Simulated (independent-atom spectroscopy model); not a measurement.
Simulated characterisation of Ca₃Ga₈

Density 4.812 g/cm³ (from a DFT-relaxed cell); formula mass 678 g/mol; mass fractions Ca 17.7 %, Ga 82.3 %.

**Ion backscattering.** Calculated for a thin film: kinematic factor at the mean atomic weight, Rutherford cross section in the laboratory frame with L'Ecuyer screening, area = atoms × cross section. Energy loss, isotope splitting and nuclear resonances are left out, resolution is ideal, and atoms about as light as the ion give no peak.

Conditions: 1 MeV ⁴He ions, scattering angle 170°.

```tsv
energy (keV)	assignment	relative intensity	kinematic factor	cross section (b/sr)
672	Ca	15.5	0.6718	2.05
796	Ga	100.0	0.7960	4.97
```

**Neutron scattering length density.** Calculated from tabulated bound coherent scattering lengths (real part) and cross sections, with absorption scaled as 1/v; nuclear scattering only.

Wavelength 0.5 Å.

```
Scattering length density                                : 3.09 × 10⁻⁶ Å⁻²
Critical q                                               : 0.0125 Å⁻¹
Absorption coefficient                                   : 0.0277 cm⁻¹
Incoherent coefficient                                   : 0.00611 cm⁻¹
N × coherent cross section (no crystal structure)        : 0.264 cm⁻¹
1/e length, absorption and incoherent                    : 296 mm
X-ray scattering length density at Cu Kα (rₑNΣf₁, Henke) : 36.0 × 10⁻⁶ Å⁻²
```
